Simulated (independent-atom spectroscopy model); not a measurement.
# X-ray reflectivity of GaN / CuO / GaAs

Calculated: specular X-ray reflectivity by Parratt recursion with Névot-Croce roughness and Henke factors; no beam divergence or background; θ is the grazing angle of incidence, not 2θ. Photon energy 6930.3 eV; layers from the top.

```
layer  density (g/cm³)  thickness (nm)  roughness of its top (nm)
  GaN             6.12            17.3                       0.95
  CuO             5.72            12.1                       0.27
 GaAs             5.32       substrate                       0.13
```

(θ (°), log₁₀ R): (0.090, -0.01), (0.130, -0.01), (0.170, -0.01), (0.210, -0.02), (0.250, -0.02), (0.290, -0.03), (0.330, -0.04), (0.370, -0.09), (0.410, -0.51), (0.450, -0.93), (0.490, -1.33), (0.530, -1.64), (0.570, -1.60), (0.610, -1.84), (0.650, -2.21), (0.690, -2.27), (0.730, -2.35), (0.770, -2.63), (0.810, -2.74), (0.850, -2.68), (0.890, -2.81), (0.930, -3.21), (0.970, -3.42), (1.010, -3.26), (1.050, -3.32), (1.090, -3.61), (1.130, -3.75), (1.170, -3.67), (1.210, -3.80), (1.250, -4.28), (1.290, -4.48), (1.330, -4.10), (1.370, -4.07), (1.410, -4.41), (1.450, -4.96), (1.490, -4.76), (1.530, -4.68), (1.570, -5.08), (1.610, -5.69), (1.650, -4.99)

The reflectivity stays below one half from 0.41° on. Away from its ends the grid shows 7 minima deeper than 0.02 in log₁₀ R, and log₁₀ R is -5.0 at 1.65°.
